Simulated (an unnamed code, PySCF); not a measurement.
**Data sheet of H3Ge (SMILES [GeH3], multiplicity 2)**

**Molecular properties.** Dipole moment: 0.02 D (PBE/def2-TZVPD, PySCF) [1]. Dipole moment: 0.03 D (r2SCAN/def2-TZVPD, PySCF) [1]. Mean static polarisability: 38.6 bohr³ (PBE/def2-TZVPD, PySCF) [1]. Mean static polarisability: 37.6 bohr³ (r2SCAN/def2-TZVPD, PySCF) [1]. Atomisation energy: 206.1 kcal/mol (CCSD(T)/CBS(cc-pVQZ,cc-pV5Z) + [CCSDT(Q) - CCSD(T)]/cc-pVQZ + [CCSDTQ - CCSDT(Q)]/cc-pVDZ, the unnamed code) [2]. Atomisation energy De: 206.2 kcal/mol (CCSD(T)/CBS(aug-cc-pVTZ,aug-cc-pVQZ), the unnamed code) [3]. Vertical electron affinity (to the singlet; negative means unbound): 1.02 eV (CCSD(T)/CBS(aug-cc-pVTZ,aug-cc-pVQZ), the unnamed code) [3]. Vertical ionisation energy (to the singlet): 8.69 eV (CCSD(T)/CBS(aug-cc-pVTZ,aug-cc-pVQZ), the unnamed code) [3].

[1] gas phase, geometry ωB97X-D3(BJ)/def2-TZVPD. [2] electronic, to ground-state atoms. No spin-orbit coupling. [3] geometry B3LYP-D3(BJ)/def2-TZVP (unnamed code). Frozen core, no spin-orbit coupling.

Read each number with its level of theory.
